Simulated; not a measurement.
### Question
RuS2 in space group Pa-3 (No. 205; Ru on 4a, S on 8c) is relaxed with the unnamed program at the PBEsol level (PAW). What lattice parameters of the conventional cell result?

### Answer
a = 5.580 Å.

### Question
Give the free coordinates with the occupied sites.

### Answer
In one choice of origin and axes:

| atom | site | symmetry | x | y | z |
|---|---|---|---|---|---|
| Ru | 4a | .-3. | 0.0000 | 0.0000 | 0.0000 |
| S | 8c | .3. | 0.3863 | 0.3863 | 0.3863 |

### Question
Is it a metal or does it have a gap at this level?

### Answer
A gap of 0.48 eV, indirect.

Symmetry was held in the PBEsol relaxation. The run is not spin-polarised. Spin–orbit coupling is left out wherever it is not named.

Potentials: the later of the program's two PAW sets.
